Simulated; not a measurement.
With r²SCAN in a plane-wave PAW code, FeCo in the CsCl type structure (Pm-3m) relaxes to a = 2.838 Å. Its formation energy from the elements is -0.22 eV/atom, with no fitted shifts.

Electronic character: metallic (no gap). The magnetic state found is ferromagnetic. The net moment is 2.41 μB per atom.

An equation-of-state fit gives a bulk modulus of 199 GPa. The relaxed-ion elastic constants in GPa are C11 = 310, C12 = 144, C44 = 150. The elastic constants imply a Debye temperature near 553 K. Bader charges are Fe +0.27, Co -0.27 e.

The cell was relaxed with r²SCAN under the symmetry of its start. Spin order of the final state: ferromagnetic, chosen from 5 collinear starts compared on coarse meshes (ties went to the first, and starts can fall back to one state), not a proven ground state. Textbook magnetic order: ferromagnetic. Other orbital occupations within this spin state were not tried. For itinerant 3d metals, meta-GGAs of the SCAN family and hybrids are commonly reported to give too large moments. As this level gives no gap, shear constants depend on the k-mesh and smearing (Fermi–Dirac, 0.1 eV here). The references are the lowest solids computed at this level, not always the standard phases.

Potentials: the later of the program's two PAW sets.
